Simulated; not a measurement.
AgBr, in the lowest among the structures calculated here: Fm-3m (No. 225), cF8, rock salt type; a = b = c = 5.6743 Å, α = β = γ = 90.00°; Br 4a (0.000, 0.000, 0.000); Ag 4b (0.500, 0.500, 0.500). These are PBEsol (plane waves to 420 eV, PAW, scalar-relativistic) values and carry that method's errors. Element references, the lowest calculated here: Ag (Fm-3m), Br (Cmce).

Question: Estimate the formation energy of this Fm-3m form of AgBr from the elements that PBEsol returns for this input.

Answer: -0.26 eV/atom.

Static energies, no anion corrections, no zero-point energy. Values are rounded to 0.01 eV/atom. The compounds carry no spin polarisation. The d or f electrons are treated with no Hubbard U.
